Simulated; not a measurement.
ZnCu:
```
ZnCu
1.0
    0.00000     2.92227     2.92227
    2.92227     0.00000     2.92227
    2.92227     2.92227     0.00000
Cu Zn
2 2
Direct
  0.00000   0.00000   0.00000
  0.25000   0.25000   0.25000
  0.50000   0.50000   0.50000
  0.75000   0.75000   0.75000
```

Relaxed with r²SCAN. Special points in fractions of this cell's reciprocal vectors: Γ (0.000, 0.000, 0.000); X (0.500, 0.000, 0.500); U (0.625, 0.250, 0.625); K (0.375, 0.375, 0.750); L (0.500, 0.500, 0.500); W (0.500, 0.250, 0.750).

Question: List the band energies nearest the Fermi level at these points for the unnamed program at the r²SCAN level (PAW).

Answer: In eV from the Fermi level; about four levels below and three above (degenerate sets whole), none deeper than 8.9 eV; points with the same levels are listed once.

```
k                          below                  above
-  -----------------------------  ---------------------
Γ  -3.07 -3.07 -3.07 -2.48 -2.48         4.44 4.44 4.44
X        -2.36 -2.36 -2.08 -2.08  2.21 2.21 12.74 12.74
U        -2.46 -2.36 -2.22 -0.75    2.41 5.75 9.82 9.82
L  -2.79 -2.79 -2.58 -2.58 -2.32    3.15 3.15 3.22 3.22
W        -2.35 -2.35 -2.34 -2.34    6.08 6.08 6.33 6.33
```

Space group Fd-3m. The start of the workflow was typed in or built on a structure type; neither database checked (COD, Materials Project) lists it. It is not the phase usual at ambient conditions (space group No. 221). The cell was relaxed with r²SCAN under the symmetry of its start; its stability against distortions is not shown here. The run is not spin-polarised.

Potentials: the earlier of the program's two PAW sets. The files were generated under PBE; for other functionals the program regenerates the frozen cores, and for LDA and PBEsol the local potential too.
